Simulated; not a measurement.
input.yaml:

```yaml
crystal:
  lattice:
    - [4.2609941835, 1.0e-10, 0.0]
    - [-2.1304970919, 3.6901292083, 0.0]
    - [0.0, 0.0, 7.2638839845]
  atoms:
    - { symbol: Pa, position: [0.0, 0.0, 0.0], spin: 0.05 }
    - { symbol: As, position: [0.3333333333, 0.6666666667, 0.1812091618] }
    - { symbol: As, position: [0.6666666667, 0.3333333333, 0.8187908382] }
basis:
  ecutwfc: 420
  ecutrho_ratio: 4
kpoints:
  mp_grid: { grid: [6, 6, 4] }
hamiltonian:
  xc: pbesol
scf:
  occupations: { method: gaussian, width: 0.05 }
output:
  forces: true
  stress: true
  eigenvalues: true
  populations: true
magnetization:
  spin_polarized: true
relax:
  f_tol: 0.01
  max_steps: 40
  cell: { stress_tol: 0.1, fix: [volume] }
```

The start was a prototype's sites filled with these elements. The Crystallography Open Database lists the compound in space group P4/nmm, so this is a trial structure.

Problem. Predict the main results.

Solution. Energy lowered by 0.7 meV/atom, pressure -0.2 GPa, gap on the mesh zero (metallic), site spin moments Pa 0.12; As 0.07 μB (PBEsol, scalar-relativistic).

The output:

```
band count auto-derived: 31 (N_el = 43.0; filled up to band 22; 26 by the electrons, moments and atoms)
Pseudopotentials: kind: paw
Pseudopotential: Pa, paw, valence charge 13, recommended cutoff 420 eV (normal), Pa.paw
Pseudopotential: As, paw, valence charge 15, recommended cutoff 420 eV (normal), As.paw
Crystal: 3 atoms, lattice volume = 114.215 Å³
Basis set: ecut = 420 eV, 2215 PW (Γ), exchange–correlation on 60×60×100 points (8 copies of the dense FFT grid, shifted against one another)
Bands: 31, of which v1, the nominal top of the filled ones, is band 22 counted from 1 (21 counted from 0)
Symmetry: 12 space group operations
Space group: P-3m1 (ITA 164), of the structure as read, at distance tolerance 4.9e-5 Å
Magnetic group: BNS 164.85 (UNI 1315), of the structure as read, at distance tolerance 4.9e-5 Å
k-points: 24 of 144
Initial density: superposition of atomic densities (chi_scale 0.1, normalization cell, long waves kept (reshape's long-wave potential 0.02 eV rms))
Starting moments: Σ|m| = 0.05 μB on 1 of 3 sites
Initial wavefunctions: pseudopotential atomic-orbital guess
Functional: x = pbesol(κ = 0.804, μ = 0.12346), c = pbesol(β = 0.046)
```

```
SCF iter   1: F=—  HF=-23094.257697 eV  |F-HF|=—  |Δ(HF+E_count)|=         —  Δρ=3.13e-2 (↑3.13e-2 ↓2.69e-2)  dr2=3.56e0  dr2_m=5.98e-1  M=0.399 μB ∫|m|=0.400 μB  β_m=0.30  ethr=3.10e-3  ⟨swp⟩=6.5  Hψ=6203  notcnv=0
Mixer restart at iter 1: flushing history
SCF iter   2: F=—  HF=-23093.890179 eV  |F-HF|=—  |Δ(HF+E_count)|=   3.68e-1  Δρ=2.26e-2 (↑2.26e-2 ↓2.00e-2)  dr2=2.41e0  dr2_m=3.04e-1  M=0.398 μB ∫|m|=0.399 μB  β_m=0.65  ethr=3.10e-3  ⟨swp⟩=2.0  Hψ=2127  notcnv=0  defer=99
SCF iter   3: F=—  HF=-23093.289329 eV  |F-HF|=—  |Δ(HF+E_count)|=   6.01e-1  Δρ=4.72e-3 (↑4.69e-3 ↓4.72e-3)  dr2=4.11e-1  dr2_m=4.31e-4  M=0.351 μB ∫|m|=0.359 μB  β_m=0.54  ethr=3.10e-3  ⟨swp⟩=3.8  Hψ=3269  notcnv=0  defer=110
SCF iter   4: F=—  HF=-23093.203395 eV  |F-HF|=—  |Δ(HF+E_count)|=   8.59e-2  Δρ=1.28e-3 (↑9.74e-4 ↓1.28e-3)  dr2=9.34e-3  dr2_m=1.06e-4  M=0.371 μB ∫|m|=0.378 μB  β_m=0.56  ethr=9.56e-4  ⟨swp⟩=2.1  Hψ=2421  notcnv=0  defer=102
SCF iter   5: F=—  HF=-23093.203596 eV  |F-HF|=—  |Δ(HF+E_count)|=   2.01e-4  Δρ=6.88e-4 (↑6.88e-4 ↓3.54e-4)  dr2=2.39e-3  dr2_m=5.27e-5  M=0.372 μB ∫|m|=0.380 μB  β_m=0.51  ethr=2.17e-5  ⟨swp⟩=2.4  Hψ=2567  notcnv=0  defer=98
SCF iter   6: F=—  HF=-23093.203923 eV  |F-HF|=—  |Δ(HF+E_count)|=         —  Δρ=1.89e-4 (↑1.89e-4 ↓1.54e-4)  dr2=8.28e-5  dr2_m=1.24e-5  M=0.379 μB ∫|m|=0.387 μB  β_m=0.51  ethr=5.57e-6  ⟨swp⟩=2.0  Hψ=2219  notcnv=0  defer=98
Mixer restart at iter 6: flushing history
SCF iter   7: F=—  HF=-23093.204045 eV  |F-HF|=—  |Δ(HF+E_count)|=   1.22e-4  Δρ=9.95e-5 (↑9.95e-5 ↓9.94e-5)  dr2=1.93e-5  dr2_m=5.55e-6  M=0.381 μB ∫|m|=0.390 μB  β_m=0.71  ethr=1.93e-7  ⟨swp⟩=2.0  Hψ=2019  notcnv=0  defer=98
SCF iter   8: F=—  HF=-23093.204100 eV  |F-HF|=—  |Δ(HF+E_count)|=   5.44e-5  Δρ=7.09e-5 (↑7.09e-5 ↓4.44e-5)  dr2=3.51e-5  dr2_m=9.66e-7  M=0.383 μB ∫|m|=0.392 μB  β_m=0.55  ethr=4.50e-8  ⟨swp⟩=2.4  Hψ=2145  notcnv=0  defer=98
...
SCF 1 converged in 15 iterations: F = -23093.204116 eV  dr2 = 4.80e-9
SCF 2 converged in 9 iterations: F = -23093.205635 eV  dr2 = 1.76e-10
SCF 3 converged in 9 iterations: F = -23093.206191 eV  dr2 = 3.73e-9
...
SCF iter   3: F=—  HF=-23093.206193 eV  |F-HF|=—  |Δ(HF+E_count)|=   5.76e-7  Δρ=9.07e-7 (↑9.07e-7 ↓8.54e-7)  dr2=1.31e-9  dr2_m=6.70e-12  M=0.374 μB ∫|m|=0.383 μB  β_m=0.47  ethr=5.96e-12  ⟨swp⟩=2.0  Hψ=1972  notcnv=0
SCF iter   4: F=—  HF=-23093.206193 eV  |F-HF|=—  |Δ(HF+E_count)|=   1.60e-7  Δρ=2.14e-7 (↑2.14e-7 ↓1.99e-7)  dr2=3.24e-11  dr2_m=6.35e-13  M=0.374 μB ∫|m|=0.383 μB  β_m=0.58  ethr=3.04e-12  ⟨swp⟩=2.1  Hψ=1866  notcnv=0
SCF iter   5: F=-23093.206193 eV  HF=-23093.206193 eV  |F-HF|=4.37e-11  |Δ(HF+E_count)|=   8.50e-9  Δρ=5.90e-8 (↑5.90e-8 ↓4.72e-8)  dr2=1.60e-11  dr2_m=1.52e-13  M=0.374 μB ∫|m|=0.383 μB  ethr=1.00e-12  ⟨swp⟩=3.6  Hψ=5051  notcnv=0
SCF 4 converged in 5 iterations: F = -23093.206193 eV  dr2 = 1.60e-11
```

```
SCF converged after 5 iterations
Magnetization: 0.3735 μB (21.6868 up, 21.3132 down)
Absolute magnetization: 0.3795 μB (∫|ρ↑−ρ↓|, with the PAW one-centre terms)
Per-site moments (μB) at R_I (Å): [(0.11947, 1.14974), (0.07339, 1.14974), (0.07339, 1.14974)]
Free energy (F): -23093.206193 eV
E sigma→0 (E₀):  -23093.203026 eV
Entropy (-TS):   -0.006335 eV (-2.112 meV/atom)
Fermi energy:    5.518116 eV
--- Per-component energies (eV) ---
  E_band       = -688.622457
  E_kinetic    = 454.144933
  E_local      = -6445.982218  (includes V_loc(G=0)·N_el)
  E_nonlocal   = -1146.533679
  E_hartree    = 3211.567204
  E_xc         = -390.183283
  E_vxc        = -335.378626  (∫ρ·V_xc dr)
  E_paw        = -15865.098057  (= ΣΔE_a)
  E_vpaw       = 361.992658  (= ΣTr[D̂ρ^β])
  E_aug_tail   = 0.000019  (compensation charges beyond the density's cutoff)
  E_ewald      = -2913.205397
  E_core_change = 2.090620  (= ΣΔE_core)
  E_smearing   = -0.006335  (= −TS)
--- Forces (eV/Å), atoms counted from 1 ---
  atom   1  Pa     0.00000000     0.00000000     0.00000000
  atom   2  As     0.00000000     0.00000000     0.00281636
  atom   3  As     0.00000000     0.00000000    -0.00281636
--- Stress (GPa, compression-positive) ---
       -0.226738       0.000000       0.000000
        0.000000      -0.226738       0.000000
        0.000000       0.000000      -0.237082
  P = ⅓ Tr σ = -0.2302 GPa (-2.302 kbar)
--- Relaxed structure (3 steps of the walk, 3 accepted, 1 SCFs on fresh bases) ---
  F+E_penalty+E_count = -23093.20619288 eV   max|allowed force component| = 2.816e-3 eV/Å   (the final SCF, on the basis selected at the relaxed cell)
  cell:  # Å, volume = 114.2145 Å³
    - [4.23223, 0.00000, 0.00000]
    - [-2.11612, 3.66522, 0.00000]
    - [0.00000, 0.00000, 7.36295]
  atoms:
    - { symbol: Pa, position: [0.00000, 0.00000, 0.00000] }
    - { symbol: As, position: [0.33333, 0.66667, 0.18212] }
    - { symbol: As, position: [0.66667, 0.33333, 0.81788] }
--- Löwdin populations: 3 sites ---
  site symbol       q [e]    m [muB]
     0     Pa     13.1426     0.1471
     1     As     14.8838     0.1127
     2     As     14.8838     0.1127
```

Total energies depend on the potentials used, so only differences within one code and one set of settings carry meaning.

No spin–orbit coupling, a notable omission for heavy elements. Site moments are of spin, integrated over atomic spheres. The structure is built of weakly bound layers, and this functional has no dispersion term, so their spacing and all that hangs on it (volume, the soft elastic constants, low modes, dielectric constants) are poorly given. The k-mesh is coarse, so small energy differences aren't converged.

Of two timed runs behind this (inputs of 3 atoms), the shorter took 13 s of wall time and the longer 17 s, on 4 threads (processor not recorded). For example: PBEsol fixed-volume relaxation, 17 s. The program was a development build.
